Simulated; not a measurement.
Problem. NiSb (NiAs type, P6_3/mmc) is relaxed with r²SCAN in a plane-wave PAW code. What lattice parameters of the conventional cell result?

Solution. a = 3.930 Å, c = 5.124 Å.

Problem. Is it a metal or does it have a gap at this level?

Solution. No gap at this level.

The cell was relaxed with r²SCAN under the symmetry of its start; of distortions, only those at the zone centre were tested. The workflow began spin-polarised and lost its moments. Spin–orbit coupling is left out wherever it is not named.

Potentials: the later of the program's two PAW sets.
